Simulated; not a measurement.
# Computed properties of NdAs

NdAs:
```cif
data_As2Nd2
_chemical_formula_sum 'Nd2 As2'
_space_group_name_H-M_alt 'P 1'
_space_group_IT_number 1
_cell_length_a 7.39943
_cell_length_b 7.39943
_cell_length_c 7.39943
_cell_angle_alpha 33.557
_cell_angle_beta 33.557
_cell_angle_gamma 33.557
loop_
_space_group_symop_operation_xyz
  'x, y, z'
loop_
_atom_site_label
_atom_site_type_symbol
_atom_site_fract_x
_atom_site_fract_y
_atom_site_fract_z
_atom_site_occupancy
Nd1 Nd 0.00000 0.00000 0.00000 1
As1 As 0.75000 0.75000 0.75000 1
Nd2 Nd 0.50000 0.50000 0.50000 1
As2 As 0.25000 0.25000 0.25000 1
```
Starting moments (μB, in the order of the atoms Nd As Nd As): 3.2 0.0 -3.2 0.0.

Space group Fm-3m (No. 225), rock salt; conventional cell a = 6.0416 Å, b = 6.0416 Å, c = 6.0416 Å, α = 90.00°, β = 90.00°, γ = 90.00°.

Method: the unnamed program at the r²SCAN level (PAW). Geometry: relaxed at this level of theory. Other levels are named where they apply.

**Cell and energy**

* **Volume per atom**: 27.57 Å³
* **Density**: 6.60 g/cm³

**Electronic structure**

- Band gap = 0.43 eV (indirect)
- Valence-band maximum = at Γ
- Conduction-band minimum = at F (3 equivalent valleys)
- Smallest direct gap on the standard path = 0.50 eV
- Electron effective mass = 0.13, 0.13, 1.4 mₑ (principal values, the two nearly equal light ones averaged)
- Weight of the conduction-edge state by species (Voronoi cells) = Nd 65 %, As 35 %
- Weight of the valence-edge state by species (Voronoi cells) = As 52 %, Nd 48 %

**Magnetism**

- Magnetic order = antiferromagnetic
- Net moment = 0.00 μB per atom

The workflow started from an entry of the Crystallography Open Database (COD). Whether it is the stable phase at ambient conditions was not checked. The r²SCAN relaxation kept the symmetry of its start, as lowered by the spin order; its stability against distortions is not shown here. The final state is antiferromagnetic, chosen from 2 collinear starts compared on coarse meshes (ties went to the first, and starts can fall back to one state), not a proven ground state. Caveat: open 4f shells can settle in a state that is not the lowest. Other orbital occupations within this spin state were not tried. No Hubbard U is applied. Point labels and valley counts follow the cell and symmetry of the run, lower than the named group. Scalar-relativistic: spin–orbit coupling is off unless named, which matters more the heavier the elements.

Potentials: the later of the program's two PAW sets.
